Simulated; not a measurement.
Crystals of one structure type (fcc (Cu type)), relaxed and computed with DFT-r²SCAN+D4 with PAW potentials.

| crystal | a (Å) | spin order and moments (μB) |
|---|---|---|
| Li | 4.369 | not spin-polarised |
| Al | 3.975 | not spin-polarised |
| Ni | 3.470 | ferromagnetic; net 0.75 per atom; largest site about 0.8 |
| Pd | 3.900 | not spin-polarised |
| Ir | 3.836 | not spin-polarised |
| Pt | 3.929 | not spin-polarised |
| Au | 4.108 | not spin-polarised |
| Pb | 4.972 | not spin-polarised |

Spin orders computed, not proven ground states: Ni, fcc (Cu type) ferromagnetic. Not the usual ambient phase: Li, fcc (Cu type). All cells were relaxed under the symmetry of their starts (and spin orders); stability against distortions was not tested throughout. Rows with no word on spin ran without spin polarisation. Scalar-relativistic: spin–orbit coupling is off unless named, which matters more the heavier the elements.

Potentials: the earlier of the program's two PAW sets. The files were generated under PBE; for other functionals the program regenerates the frozen cores, and for LDA and PBEsol the local potential too.
